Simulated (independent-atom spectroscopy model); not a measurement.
Simulated: refractive index n = 1 − δ + i β from Henke atomic scattering factors, independent atoms; the tables cover 30 eV to 30 keV.

The intended calculation: Rb₂AgRuF₆, density 4.652 g/cm³, photon energy 1253.6 eV.

Q: This was typed. What does the program do?

```yaml
formula: Rb6AgRuF2
density: 4.652   # g/cm3
photon_energy: 1253.6   # eV
```

A: It runs and returns δ = 4.411e-04, β = 9.118e-05. The atom counts were typed in reverse order, Rb₆AgRuF₂ for Rb₂AgRuF₆. The sound input gives δ = 4.792e-04 and β = 1.104e-04.
